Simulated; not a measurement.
Input:

YF3:
```yaml
crystal:
  lattice:
    - [6.33078, 0.00000, 0.00000]
    - [0.00000, 6.83938, 0.00000]
    - [0.00000, 0.00000, 4.36919]
  atoms:
    - { symbol: Y, position: [0.63089, 0.75000, 0.93866] }
    - { symbol: Y, position: [0.36911, 0.25000, 0.06134] }
    - { symbol: Y, position: [0.86911, 0.25000, 0.43866] }
    - { symbol: Y, position: [0.13089, 0.75000, 0.56134] }
    - { symbol: F, position: [0.16506, 0.43685, 0.37799] }
    - { symbol: F, position: [0.83494, 0.56315, 0.62201] }
    - { symbol: F, position: [0.33494, 0.56315, 0.87799] }
    - { symbol: F, position: [0.66506, 0.43685, 0.12201] }
    - { symbol: F, position: [0.66506, 0.06315, 0.12201] }
    - { symbol: F, position: [0.33494, 0.93685, 0.87799] }
    - { symbol: F, position: [0.83494, 0.93685, 0.62201] }
    - { symbol: F, position: [0.16506, 0.06315, 0.37799] }
    - { symbol: F, position: [0.52313, 0.25000, 0.58948] }
    - { symbol: F, position: [0.47687, 0.75000, 0.41052] }
    - { symbol: F, position: [0.97687, 0.75000, 0.08948] }
    - { symbol: F, position: [0.02313, 0.25000, 0.91052] }
```

This is the PBEsol-relaxed structure. Tensor components refer to the Cartesian frame of this cell.

All from plane-wave PAW PBEsol, unless another level is named. Estimate the Born charges (a third of the trace).

Y +3.83, F -1.28 to -1.27 e.

What about the electronic dielectric constant ε∞ (DFPT)?

2.82 (xx), 2.74 (yy), 2.68 (zz).

What about the static dielectric constant ε0 (ions relaxed, cell fixed)?

10.0 (xx), 9.91 (yy), 15.7 (zz).

Space group Pnma. The first step of the workflow began from a Materials Project structure, measured or hypothetical; the Crystallography Open Database files this formula in space group No. 62, but the cells were not matched. Whether it is the stable phase at ambient conditions was not checked. The PBEsol relaxation kept the symmetry of its start; of distortions, only those at the zone centre were tested. The run is not spin-polarised. Scalar-relativistic: spin–orbit coupling is off unless named, which matters more the heavier the elements.

Potentials: the later of the program's two PAW sets.
